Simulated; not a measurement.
Consider the following.

GaAs:
```cif
data_AsGa
_chemical_formula_sum 'As1 Ga1'
_space_group_name_H-M_alt 'P 1'
_space_group_IT_number 1
_cell_length_a 4.06196
_cell_length_b 4.06196
_cell_length_c 4.06196
_cell_angle_alpha 60.000
_cell_angle_beta 60.000
_cell_angle_gamma 60.000
loop_
_space_group_symop_operation_xyz
  'x, y, z'
loop_
_atom_site_label
_atom_site_type_symbol
_atom_site_fract_x
_atom_site_fract_y
_atom_site_fract_z
_atom_site_occupancy
As1 As 0.75000 0.75000 0.75000 1
Ga1 Ga 0.00000 0.00000 0.00000 1
```

This is the PBE-relaxed structure.

Question: All from the unnamed program at the PBE level (PAW), unless another level is named. Give the Born charges (a third of the trace)?

Answer: As -2.21, Ga +2.21 e.

Question: Predict the Bader charges.

Answer: As -0.68, Ga +0.68 e.

Question: What about the electronic dielectric constant ε∞ (DFPT)?

Answer: 15.8.

Question: Next, the static dielectric constant ε0 (ions relaxed, cell fixed)?

Answer: 18.1.

Space group F-43m (zinc blende). The cell was relaxed with PBE under the symmetry of its start; phonons on a q-mesh show no instability. Scalar-relativistic: spin–orbit coupling is off unless named, which matters more the heavier the elements.

Potentials: the later of the program's two PAW sets.
